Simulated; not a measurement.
Consider the following.

WS2:
```xyz
12
Lattice="5.9403 0.0000 0.0000 0.0000 5.9403 0.0000 0.0000 0.0000 5.9403" Properties=species:S:1:pos:R:3 pbc="T T T"
W      0.0000     0.0000     0.0000
W      2.9702     2.9702     0.0000
W      0.0000     2.9702     2.9702
W      2.9702     0.0000     2.9702
S      2.1220     2.1220     2.1220
S      5.0922     0.8481     3.8183
S      3.8183     5.0922     0.8481
S      0.8481     3.8183     5.0922
S      3.8183     3.8183     3.8183
S      0.8481     5.0922     2.1220
S      2.1220     0.8481     5.0922
S      5.0922     2.1220     0.8481
```
The run is spin-polarised.

This is the PBE-relaxed structure.

All from DFT-PBE with PAW potentials, unless another level is named. Estimate the magnetic order.

ferromagnetic.

Space group Pa-3. The start of the workflow was typed in or built on a structure type; neither database checked (COD, Materials Project) lists it. It is not the phase usual at ambient conditions (space group No. 194). The PBE relaxation kept the symmetry of its start; whether a distortion lowers the energy is not shown. Magnetic state: ferromagnetic, chosen from 2 collinear starts compared on coarse meshes (ties went to the first, and starts can fall back to one state), not a proven ground state. No Hubbard U is applied. Spin–orbit coupling is left out wherever it is not named.

Potentials: the earlier of the program's two PAW sets.
